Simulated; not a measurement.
LuRu2Si2 in the ThCr2Si2-type structure

Level of theory: DFT, r²SCAN, scalar-relativistic, no spin polarisation; plane waves to 500 eV with PAW datasets, 10×10×10 k-mesh, Gaussian smearing of 0.05 eV; PAW files: the program's generated set soft_2.

```yaml
crystal:
  lattice:
    - [-2.06951, 2.06951, 4.70343]
    - [2.06951, -2.06951, 4.70343]
    - [2.06951, 2.06951, -4.70343]
  atoms:
    - { symbol: Lu, position: [0.00000, 0.00000, 0.00000] }
    - { symbol: Ru, position: [0.75000, 0.25000, 0.50000] }
    - { symbol: Ru, position: [0.25000, 0.75000, 0.50000] }
    - { symbol: Si, position: [0.36929, 0.36929, 0.00000] }
    - { symbol: Si, position: [0.63071, 0.63071, 0.00000] }
```

The database's entry of this formula in the relaxed cell's space group, I4/mmm, has axes of 4.131 × 4.131 × 9.411 Å and 16.06 Å³/atom (2000), the relaxed one 4.139 × 4.139 × 9.407 Å and 16.12.

Cell and atoms are those of this level's equilibrium.

The cell has space group I4/mmm (read at 0.01 Å). In it the stress is -0.02, -0.02, 0.02, 0.00, 0.00, 0.00 GPa and the largest force component 0.004 eV/Å. Each change below starts from this cell, without further relaxation. Stress is in GPa, positive in compression, in the order xx, yy, zz, yz, xz, xy; energies are counted from the cell above and are free energies with the smearing's entropy, which match forces and stress in a metal.

**Question.** What happens when atom 5 (Si) is moved by 0.20 Å along y?

**Answer.** The energy changes by 276.9 meV per cell, and the force on it along the shift is -2.850 eV/Å (−F/u = 14.25 eV/Å²). Stress: 0.12, 2.89, 1.15, 4.53, 0.00, 0.00.
| atom | Fx (eV/Å) | Fy | Fz |
| --- | --- | --- | --- |
| Lu1 | 0.000 | 0.323 | -0.039 |
| Ru2 | 0.000 | 0.154 | -0.064 |
| Ru3 | 0.000 | 2.262 | 0.571 |
| Si4 | 0.000 | 0.111 | 0.010 |
| Si5 | 0.000 | -2.850 | -0.477 |
In a harmonic crystal the energy would rise by −½F·u = ½ × 14.25 × 0.20² eV = 285.0 meV, which matches.

**Question.** What stress follows from an engineering strain of 1 % in yz, atoms carried along?

**Answer.** -0.01, 0.01, 0.03, -1.05, 0.00, 0.00 GPa; the energy changes by 2.6 meV per cell.
```tsv
atom	Fx (eV/Å)	Fy	Fz
Lu1	0.000	0.000	0.000
Ru2	0.000	0.106	-0.001
Ru3	0.000	-0.106	0.001
Si4	0.000	-0.105	-0.003
Si5	0.000	0.105	0.003
```
The change of the stress over the strain gives a clamped-atom stiffness of about 105 GPa for this component.
In a harmonic crystal the energy would rise by V(½Cε² − σ₀ε), with σ₀ the stress of the unstrained cell, = 2.6 meV, which matches.

**Question.** All atoms and the cell are disturbed at random:
```xyz
5
Lattice="-2.0573 1.9958 4.7201 2.0915 -2.1359 4.7968 2.0243 2.1029 -4.7817" Properties=species:S:1:pos:R:3 pbc="T T T"
Lu   -0.0381   -0.0702   -0.0293
Ru   -0.2397    2.2493    2.1510
Ru    2.1111   -0.1114    2.6161
Si    0.2074   -0.1250    3.4845
Si    0.0519   -0.1200    6.0296
```
Give the energy change, the stress and the forces.

**Answer.** 2645.0 meV per cell; stress 29.99, 6.13, 11.14, 10.04, 2.84, 1.30 GPa.
```
atom  Fx (eV/Å)      Fy      Fz
 Lu1      0.460   0.352   0.245
 Ru2      6.997  -4.846   2.561
 Ru3      1.360   3.015  -3.404
 Si4     -3.576   2.208   2.872
 Si5     -5.242  -0.729  -2.274
```

For elements this heavy, spin–orbit coupling would shift levels and gaps; it isn't included here. The cell is a metal with an odd number of electrons, and spin polarisation wasn't tried.

Cost: 4 timed runs behind this (r2SCAN single point; inputs of 5 atoms) took 37 s to 1.7 min of wall time each, on 4 threads of Arm Neoverse V1. Launch command: `dft run input.yaml --threads 4 --pin off --max-ram 8192MiB --backend cpu --events-out ev --progress --plain --runs-dir out`. The hosts were shared with other jobs. The program was a development build.
